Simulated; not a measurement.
The relaxed structure here is a generated cell of TaSi2: the first start was made by placing the elements on the sites of a structure type, and the end was not matched to a known phase here, so it may be hypothetical. Known forms of TaSi2 include space group No. 181.

A relaxed structure of TaSi2. Space group Pnma (No. 62). Level of theory: PBEsol (plane waves to 420 eV, PAW, scalar-relativistic).

```cif
data_Si8Ta4
_chemical_formula_sum 'Si8 Ta4'
_space_group_name_H-M_alt 'P 1'
_space_group_IT_number 1
_cell_length_a 4.82127
_cell_length_b 4.42114
_cell_length_c 8.15546
_cell_angle_alpha 90.000
_cell_angle_beta 90.000
_cell_angle_gamma 90.000
loop_
_space_group_symop_operation_xyz
  'x, y, z'
loop_
_atom_site_label
_atom_site_type_symbol
_atom_site_fract_x
_atom_site_fract_y
_atom_site_fract_z
_atom_site_occupancy
Si1 Si 0.64859 0.25000 0.79727 1
Si2 Si 0.14859 0.25000 0.70273 1
Si3 Si 0.35141 0.75000 0.20273 1
Si4 Si 0.85141 0.75000 0.29727 1
Si5 Si 0.13220 0.25000 0.02181 1
Si6 Si 0.63220 0.25000 0.47819 1
Si7 Si 0.86780 0.75000 0.97819 1
Si8 Si 0.36780 0.75000 0.52181 1
Ta1 Ta 0.62843 0.25000 0.13111 1
Ta2 Ta 0.12843 0.25000 0.36889 1
Ta3 Ta 0.37157 0.75000 0.86889 1
Ta4 Ta 0.87157 0.75000 0.63111 1
```

```yaml
volume_per_atom: 14.49 Å³
band_gap: zero (metallic)
Density of states at the Fermi level: about 0.30 states/eV/atom (0.05 eV Fermi–Dirac broadening, 8×9×5 k-mesh)
shortest_distances: Si–Si 2.53 Å; Si–Ta 2.55 Å; Ta–Ta 3.09 Å
k-mesh: 8×9×5
```

Band energies at high-symmetry points (eV from the Fermi level; labels of this space group; no spin-orbit coupling), from −5 eV up to 2.3 eV:

| point | energies |
|---|---|
| Γ | -4.98 -4.68 -4.18 -4.05 -3.80 -3.42 -3.27 -3.10 -2.24 -2.18 -2.05 -1.72 -1.72 -0.80 -0.72 -0.34 -0.34 0.94 1.30 1.36 2.07 |
| X | -4.30 -4.30 -3.92 -3.92 -3.84 -3.84 -3.32 -3.32 -1.82 -1.82 -1.28 -1.28 -0.85 -0.85 -0.38 -0.38 0.48 0.48 1.48 1.48 2.17 2.17 |
| S | -3.03 -3.03 -3.03 -3.03 -2.08 -2.08 -2.08 -2.08 -0.99 -0.99 -0.99 -0.99 -0.28 -0.28 -0.28 -0.28 1.84 1.84 1.84 1.84 |
| Y | -4.68 -4.68 -4.11 -4.11 -3.84 -3.84 -2.52 -2.52 -2.23 -2.23 -2.05 -2.05 -1.53 -1.53 -0.91 -0.91 1.99 1.99 2.06 2.06 |
| Z | -4.93 -4.93 -3.58 -3.58 -3.41 -3.41 -2.71 -2.71 -2.68 -2.68 -2.21 -2.21 -1.97 -1.97 -0.85 -0.85 0.52 0.52 1.28 1.28 2.11 2.11 |
| U | -4.00 -4.00 -3.91 -3.91 -3.33 -3.33 -2.32 -2.32 -2.09 -2.09 -1.13 -1.13 -0.70 -0.70 -0.65 -0.65 -0.42 -0.42 1.31 1.31 1.80 1.80 1.91 1.91 |
| R | -4.22 -4.22 -4.22 -4.22 -1.64 -1.64 -1.64 -1.64 -0.90 -0.90 -0.90 -0.90 -0.17 -0.17 -0.17 -0.17 1.26 1.26 1.26 1.26 |
| T | -4.91 -4.91 -3.87 -3.87 -3.55 -3.55 -2.44 -2.44 -2.33 -2.33 -2.01 -2.01 -1.83 -1.83 -0.33 -0.33 0.37 0.37 |

No spin polarisation in the result.

The run could not lose the symmetry of its start: the end is stationary, and may be a saddle point rather than a minimum.
